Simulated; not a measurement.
ZnGa2S4:
```
ZnGa2S4
1.0
   -2.68528     2.68528     5.25407
    2.68528    -2.68528     5.25407
    2.68528     2.68528    -5.25407
Zn Ga S
1 2 4
Direct
  0.25000   0.75000   0.50000
  0.00000   0.00000   0.00000
  0.75000   0.25000   0.50000
  0.37884   0.37053   0.50958
  0.62947   0.13905   0.00831
  0.86095   0.86926   0.49042
  0.13074   0.62116   0.99169
```

Relaxed with PBE. Special points in fractions of this cell's reciprocal vectors: Γ (0.000, 0.000, 0.000); X (0.000, 0.000, 0.500); P (0.250, 0.250, 0.250); N (0.000, 0.500, 0.000); M (0.500, 0.500, -0.500); S (0.315, 0.685, -0.315); S0 (-0.315, 0.315, 0.315); R (-0.131, 0.131, 0.500); G (0.500, 0.500, -0.131).

List the band energies nearest the valence-band maximum at these points for plane-wave PAW PBE.

In eV from the valence-band maximum; about four levels below and three above (degenerate sets whole), none deeper than 8.9 eV; points with the same levels are listed once.

```tsv
k	below	above
Γ	-1.70 -1.70 0.00 0.00 0.00	2.24 3.40 3.72
X	-1.01 -0.50 -0.41 -0.20	2.76 3.24 4.39
P	-0.96 -0.92 -0.39 -0.31	3.25 3.43 3.94
N	-1.38 -1.01 -0.90 -0.39	3.84 4.22 4.93
M	-1.40 -1.40 -0.65 -0.65	3.22 3.29 3.44 3.44
S	-1.41 -1.28 -0.63 -0.34	3.56 4.14 4.18
R	-1.07 -0.61 -0.48 -0.38	3.02 3.48 4.78
```

Space group I-4. The workflow started from a Materials Project entry (that database holds measured and hypothetical structures alike); the Crystallography Open Database copy checked does not list it. Whether it is the stable phase at ambient conditions was not checked. Symmetry was held in the PBE relaxation; its stability against distortions is not shown here. Scalar-relativistic: spin–orbit coupling is off unless named, which matters more the heavier the elements.

Potentials: the earlier of the program's two PAW sets.
